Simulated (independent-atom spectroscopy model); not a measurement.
## X-ray reflectivity of WS₂ / IrO₂ / GaN

Model calculation of the specular X-ray reflectivity by Parratt recursion with Névot-Croce roughness and Henke factors; no beam divergence or background; θ is the grazing angle of incidence, not 2θ. Photon energy 8047.8 eV; layers from the top.

| layer | density (g/cm³) | thickness (nm) | roughness of its top (nm) |
| --- | --- | --- | --- |
| WS₂ | 7.37 | 35.1 | 0.69 |
| IrO₂ | 9.98 | 9.65 | 0.74 |
| GaN | 6.15 | substrate | 0.94 |

```
θ (°)  log₁₀ R
 0.07    -0.01
 0.09    -0.02
 0.11    -0.02
 0.13    -0.02
 0.15    -0.03
 0.17    -0.03
 0.19    -0.04
 0.21    -0.04
 0.23    -0.05
 0.25    -0.06
 0.27    -0.07
 0.29    -0.08
 0.31    -0.11
 0.33    -0.14
 0.35    -0.24
 0.37    -0.61
 0.39    -0.59
 0.41    -1.41
 0.43    -0.93
 0.45    -0.97
 0.47    -1.88
 0.49    -1.55
 0.51    -1.30
 0.53    -1.60
 0.55    -2.16
 0.57    -1.96
 0.59    -1.91
 0.61    -2.08
 0.63    -2.13
 0.65    -2.14
 0.67    -2.40
 0.69    -2.72
 0.71    -2.39
 0.73    -2.21
 0.75    -2.36
 0.77    -2.93
 0.79    -3.17
 0.81    -2.61
 0.83    -2.48
 0.85    -2.69
 0.87    -3.24
 0.89    -3.36
 0.91    -2.98
 0.93    -2.92
 0.95    -3.09
 0.97    -3.31
 0.99    -3.36
 1.01    -3.38
 1.03    -3.49
 1.05    -3.52
 1.07    -3.39
 1.09    -3.36
 1.11    -3.55
 1.13    -4.00
 1.15    -3.98
 1.17    -3.60
 1.19    -3.50
 1.21    -3.66
 1.23    -4.14
 1.25    -4.42
```

The reflectivity stays below one half from 0.37° on. Away from its ends the grid shows 8 minima deeper than 0.02 in log₁₀ R, and log₁₀ R is -4.4 at 1.25°.
